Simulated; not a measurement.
## Convex hull of Al–C

These are results of DFT PBE, scalar-relativistic, plane waves, PAW, not measurements. Settings: cutoff 420 eV, Γ-centred meshes spaced at most about 0.3 Å⁻¹, and about 0.25 Å⁻¹ or finer for metals (2π included), Gaussian smearing. No spin polarisation.

The zero of energy is the elements' standard structures at the same level; no fitted shifts are applied.

All energies are static (0 K, no zero-point motion). No dispersion correction is applied, so the spacing and binding between layers, chains or molecules are poorly described (Al3C2 R-3m, AlC P1, Al2C3 P1, Al3C8 P6/mmm, AlC4 I4/mmm). Kohn–Sham gaps at this level usually fall short of measured ones. In Al5C3 Im-3m, Al3C2 R-3m, Al3C4 P4/mmm, AlC2 R-3m, Al3C8 P6/mmm and others an odd number of electrons in the primitive cell allows no gap without spin; a larger cell or a magnetic state could open one. The reference form of C is held partly by dispersion forces, which this level lacks.

Database cells and invented structures were relaxed alike (other known phases may be missing); the table has the lowest at each composition.

```csv
phase,lowest structure,reached from,V (Å³/atom),ΔE_f (eV/atom),above hull (eV/atom),gap on mesh (eV)
Al7C,P-43m (No. 215),Si7Ge type (P-43m),22.2,0.480,0.506,0.00
Al5C,P6/mmm (No. 191),random cell,15.8,0.917,0.952,0.00
Al4C,P-3m1 (No. 164),Co4H type (P-3m1),14.4,0.051,0.092,0.00
Al3C,P6_322 (No. 182),ReO3 type (P6_322),13.6,0.273,0.325,0.00
Al2C,P-3m1 (No. 164),NiTe2 type (P-3m1),12.4,0.016,0.086,0.00
Al5C3,Im-3m (No. 229),Fe5Co3 type (Im-3m),12.0,1.361,1.439,0.00
Al3C2,R-3m (No. 166),Bi2Se3 type (R-3m),11.5,0.157,0.241,0.00
Al4C3,R-3m (No. 166),a cell as deposited in COD,11.7,-0.089,0.000,1.33
AlC,P1 (No. 1),"a relaxed cell, shaken at random and relaxed again",16.8,0.195,0.273,0.00
Al3C4,P4/mmm (No. 123),random cell,11.7,0.885,0.953,0.00
Al2C3,P1 (No. 1),"a relaxed cell, shaken at random and relaxed again",14.8,0.383,0.446,0.00
AlC2,R-3m (No. 166),cadmium chloride type (R-3m),9.6,0.380,0.433,0.00
Al3C8,P6/mmm (No. 191),"Al between graphite sheets, stage 1",17.8,0.325,0.368,0.00
AlC3,P2_1 (No. 4),"a relaxed cell, shaken at random and relaxed again",10.2,0.497,0.536,0.00
AlC4,I4/mmm (No. 139),"YbAu4 type (I4/m), changed on relaxing",14.3,1.424,1.455,0.00
AlC5,P-6m2 (No. 187),MgHg5 type (P-6m2),7.8,0.900,0.926,0.00
AlC6,Pm-3m (No. 221),SiB6 type (Pm-3m),8.4,2.458,2.480,0.00
```

On the hull of the phases computed: Al4C3.

Al2C in this cell would release 86 meV/atom by parting into 22.2 % Al + 77.8 % Al4C3 (shares of atoms). Al4C in this cell would release 92 meV/atom by parting into 53.3 % Al + 46.7 % Al4C3 (shares of atoms). Al3C2 in this cell would release 241 meV/atom by parting into 6.7 % Al + 93.3 % Al4C3 (shares of atoms). Some structure types and database cells were kept out of the candidates from the start, so a known form may be missing.
